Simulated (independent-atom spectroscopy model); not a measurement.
X-ray reflectivity of Ga₂O₃ / Be / Co / ZnSe / GaAs

Calculated: specular X-ray reflectivity by Parratt recursion with Névot-Croce roughness and Henke factors; no beam divergence or background; θ is the grazing angle of incidence, not 2θ. Photon energy 17479.3 eV; layers from the top.

```csv
layer,density (g/cm³),thickness (nm),roughness of its top (nm)
Ga₂O₃,5.17,3.28,0.64
Be,1.78,2.03,0.68
Co,8.88,2.06,0.68
ZnSe,4.86,22,0.13
GaAs,5.32,substrate,0.49
```

(θ (°), log₁₀ R): (0.070, -0.02), (0.090, -0.03), (0.110, -0.04), (0.130, -0.08), (0.150, -0.46), (0.170, -0.90), (0.190, -1.30), (0.210, -1.75), (0.230, -2.78), (0.250, -3.74), (0.270, -2.61), (0.290, -2.15), (0.310, -2.02), (0.330, -1.98), (0.350, -1.91), (0.370, -1.90), (0.390, -1.97), (0.410, -2.05), (0.430, -2.11), (0.450, -2.22), (0.470, -2.38), (0.490, -2.55), (0.510, -2.70), (0.530, -2.89), (0.550, -3.13), (0.570, -3.33), (0.590, -3.43), (0.610, -3.46), (0.630, -3.50), (0.650, -3.56), (0.670, -3.58), (0.690, -3.59), (0.710, -3.67), (0.730, -3.82), (0.750, -3.99), (0.770, -4.14), (0.790, -4.37), (0.810, -4.74), (0.830, -5.16), (0.850, -5.29)

The reflectivity stays below one half from 0.15° on. Away from its ends the grid shows 1 minimum deeper than 0.02 in log₁₀ R, and log₁₀ R is -5.3 at 0.85°. Above the critical angle this step would barely resolve the fastest fringes.
